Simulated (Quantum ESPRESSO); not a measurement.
**Electric field gradients in Cs2NaLaBr6 (changed cell)**

```yaml
crystal:
  lattice:
    - [0.00000, 5.93009, 5.75395]
    - [5.93009, 0.00000, 5.75395]
    - [5.93009, 5.93009, 0.00000]
  atoms:
    - { symbol: Cs, position: [0.75000, 0.75000, 0.75000] }
    - { symbol: Cs, position: [0.25000, 0.25000, 0.25000] }
    - { symbol: Na, position: [0.00000, 0.00000, 0.00000] }
    - { symbol: La, position: [0.50000, 0.50000, 0.50000] }
    - { symbol: Br, position: [0.25213, 0.74787, 0.74787] }
    - { symbol: Br, position: [0.74787, 0.25213, 0.25213] }
    - { symbol: Br, position: [0.74787, 0.25213, 0.74787] }
    - { symbol: Br, position: [0.25213, 0.74787, 0.25213] }
    - { symbol: Br, position: [0.75243, 0.75243, 0.24757] }
    - { symbol: Br, position: [0.24757, 0.24757, 0.75243] }
```
The cell was made here from a computed Materials Project entry: strained by -2 % along the cube axis and by +1 % across it, atoms relaxed (PBE without dispersion, pw.x of a modified build of Quantum ESPRESSO, symmetry kept). The parent is Cs2NaLaBr6 in Fm-3m; whether this form has been observed was not checked. Stability against distortions was not tested. The run has no spin polarisation.

Computed: field gradients by the PAW reconstruction of the field gradient on a scalar-relativistic PBE ground state (Quantum ESPRESSO, JTH datasets), 30 Ha, k-mesh 4×4×4 through Γ.

```json
[
 {"site": "Cs (atoms 1, 2)", "site symmetry": "-4m2", "Vzz (10²¹ V/m²)": "under 0.2", "η_Q": "–", "∣C_Q∣ (MHz)": "under 0.016 (¹³³Cs)"},
 {"site": "Na (atom 3)", "site symmetry": "4/mmm", "Vzz (10²¹ V/m²)": "-0.39", "η_Q": "0.00", "∣C_Q∣ (MHz)": "0.99 (²³Na)"},
 {"site": "La (atom 4)", "site symmetry": "4/mmm", "Vzz (10²¹ V/m²)": "-1.74", "η_Q": "0.00", "∣C_Q∣ (MHz)": "8.43 (¹³⁹La)"},
 {"site": "Br1 (atoms 5, 6, 7, 8)", "site symmetry": "m2m", "Vzz (10²¹ V/m²)": "5.89", "η_Q": "0.14", "∣C_Q∣ (MHz)": "44.6 (⁷⁹Br)"},
 {"site": "Br2 (atoms 9, 10)", "site symmetry": "4mm", "Vzz (10²¹ V/m²)": "5.54", "η_Q": "0.00", "∣C_Q∣ (MHz)": "41.9 (⁷⁹Br)"}
]
```

Quadrupole moments taken as inputs (sizes, barn, from the tables of PySCF and pymatgen): ¹³³Cs 0.00343, ²³Na 0.104, ¹³⁹La 0.2, ⁷⁹Br 0.313.

Principal values are ordered |Vxx| ≤ |Vyy| ≤ |Vzz|, η = (Vxx − Vyy)/Vzz, and C_Q = eQVzz/h is given by its size. Cores are frozen. Against all-electron runs on small test molecules, this scheme's |Vzz| missed by −5 % on Br. Na, La had no test against all-electron runs. Spin–orbit coupling is left out, a limit on La.
